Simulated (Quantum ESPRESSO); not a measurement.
```
CELL_PARAMETERS angstrom
      4.29089     0.00000     0.00000
     -2.14544     3.71602     0.00000
      0.00000     0.00000     5.36780
ATOMIC_POSITIONS crystal
  Ba 0.00000 0.00000 0.00053
  Al 0.66667 0.33333 0.46291
  Si 0.33333 0.66667 0.54299
  H  0.66667 0.33333 0.13648
```
The cell was made here from a computed Materials Project entry: strained by +2 % along the unique axis and by -1 % across it, atoms relaxed (PBE without dispersion, pw.x of a modified build of Quantum ESPRESSO, symmetry kept). The parent is BaAlSiH in P3m1; whether this form has been observed was not checked. Stability against distortions was not tested.

A lattice sum over point charges, one formal value an element (Ba +2, Al +3, Si -4, H -1), with no Sternheimer factor, costs far less than a self-consistent run. Taken along the main axis of each site's self-consistent tensor, it gives:

| site | V along that axis, point charges (a.u.) |
|---|---|
| Ba (atom 1) | -0.002 |
| Al (atom 2) | 0.042 |
| Si (atom 3) | -0.041 |
| H (atom 4) | 0.112 |

### Question
How do the values of a PBE PAW density (pw.x of Quantum ESPRESSO, JTH datasets) with the all-electron reconstruction of Petrilli and co-workers compare?

### Answer
| site | Vzz, PAW (a.u.) | PAW over point charges |
|---|---|---|
| Ba | 0.300 | – |
| Al | 0.170 | 4.1 |
| Si | -0.076 | 1.9 |
| H | 0.045 | 0.4 |
  Cores are frozen. Against all-electron runs on small test molecules, this scheme's |Vzz| missed by −7 % on Al, −6 % on Si, −3 to +1 % on H. Ba had no test against all-electron runs. Spin–orbit coupling is left out, a limit on Ba.
